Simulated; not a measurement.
# Magnetic orders of a TiBr2 cell

These are results of DFT PBE, scalar-relativistic, plane waves, PAW, not measurements. Cutoff 420 eV, Γ-centred meshes of about 0.25 Å⁻¹ or finer for metals and 0.3 Å⁻¹ for insulators (2π included), Gaussian smearing. Collinear spin where magnetic atoms keep a moment.

The cell below was relaxed from parallel moments. Cell and atoms were then relaxed again from each of the other starts listed; signs follow the order of the atoms, and wave vectors are in units of this cell's reciprocal vectors.

```
CELL_PARAMETERS angstrom
1.86874 1.07892 7.31323
-1.86874 1.07892 7.31323
0.00000 -2.15783 7.31323
ATOMIC_POSITIONS crystal
Ti 0.50000 0.50000 0.50000
Br 0.23940 0.23940 0.23940
Br 0.76060 0.76060 0.76060
```

A. cell doubled with wave vector (0, 0, ½), moments reversed in the second half
B. parallel moments
C. no spin polarisation

**Question.** Which order is lowest, and what are the energies and moments?

**Answer.** A (opposed moments up to 1.3 μB) is lowest, 9 meV/atom under the next.

```
start      ends with  ΔE (meV/atom)  largest site moment (μB)  net moment (μB/atom)  V (Å³/atom)  gap on mesh (eV)  group
    A        opposed              0                      1.30                  0.00        28.69              0.00   C2/m
    B  ferromagnetic              9                      1.52                  0.67        29.49              0.00   R-3m
    C     no moments             37                      0.00                  0.00        26.87              0.00   R-3m
```

Only these collinear orders were computed (1 further start didn't finish or ended in doubt).

The k mesh leaves some 4 meV/atom of noise in the energy of each metallic cell. No dispersion correction is applied, so the spacing and binding between layers, chains or molecules are poorly described. In such compounds of Ti a zero gap at this level may well be an artefact, since no Hubbard U is applied.

Timing: 3 of the runs behind this (PBE cell relaxation; inputs of 3 to 6 atoms) took 74 s to 11 min of wall time each, on one thread of Arm Neoverse V2. Launch command: `dft run input.yaml --threads 1 --pin off --max-ram 2560MiB --backend cpu --events-out ev --progress --plain --runs-dir out`. The hosts were shared, so the times are rough. The program was a development build.
